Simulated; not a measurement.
TiO$_{2}$:
```cif
data_O8Ti4
_chemical_formula_sum 'Ti4 O8'
_space_group_name_H-M_alt 'Pnma'
_space_group_IT_number 62
_space_group_name_Hall '-P 2ac 2n'
_cell_length_a 5.84074
_cell_length_b 3.71964
_cell_length_c 9.04329
_cell_angle_alpha 90.000
_cell_angle_beta 90.000
_cell_angle_gamma 90.000
loop_
_space_group_symop_operation_xyz
  'x, y, z'
  '-x, -y, -z'
  '-x+1/2, -y, z+1/2'
  'x+1/2, y, -z+1/2'
  'x+1/2, -y+1/2, -z+1/2'
  '-x+1/2, y+1/2, z+1/2'
  '-x, y+1/2, -z'
  'x, -y+1/2, z'
loop_
_atom_site_label
_atom_site_type_symbol
_atom_site_symmetry_multiplicity
_atom_site_Wyckoff_symbol
_atom_site_fract_x
_atom_site_fract_y
_atom_site_fract_z
_atom_site_occupancy
Ti1 Ti 4 c 0.00780 0.25000 0.63559 1
O1 O 4 c 0.03606 0.25000 0.41699 1
O2 O 4 c 0.22265 0.75000 0.22466 1
```

Relaxed at zero pressure with plane-wave PAW r²SCAN.

Task: The volume is raised by 3 % and shape and atoms relax at that volume. What pressure results, and how do the axes share the change?

Result: -1.2 GPa; a 2.8 %, b 1.7 %, c -1.4 %; the energy rises by 1 meV/atom.

Task: The gap sampled on the k-mesh is 3.57 eV before. And after?

Result: 3.23 eV.

Task: Give the new structure.

Result: 
Space group Pnma (No. 62); a = 6.001 Å, b = 3.781 Å, c = 8.918 Å, α = 90.00°, β = 90.00°, γ = 90.00°

```json
[
 {"atom": "Ti", "site": "4c", "symmetry": ".m.", "x": "0.0003", "y": "0.7500", "z": "0.3632"},
 {"atom": "O", "site": "4c", "symmetry": ".m.", "x": "0.0137", "y": "0.2500", "z": "0.4158"},
 {"atom": "O", "site": "4c", "symmetry": ".m.", "x": "0.2473", "y": "0.7500", "z": "0.2440"}
]
```

The phase is kept; no other phase was compared at this pressure.

The workflow started from a Materials Project entry (that database holds measured and hypothetical structures alike); the Crystallography Open Database files this formula in space group No. 62, but the cells were not matched. It is not the phase usual at ambient conditions (space group No. 61, 136, 141). The r²SCAN relaxation kept the symmetry of its start; its stability against distortions is not shown here. No spin polarisation was allowed.

Potentials: the later of the program's two PAW sets.
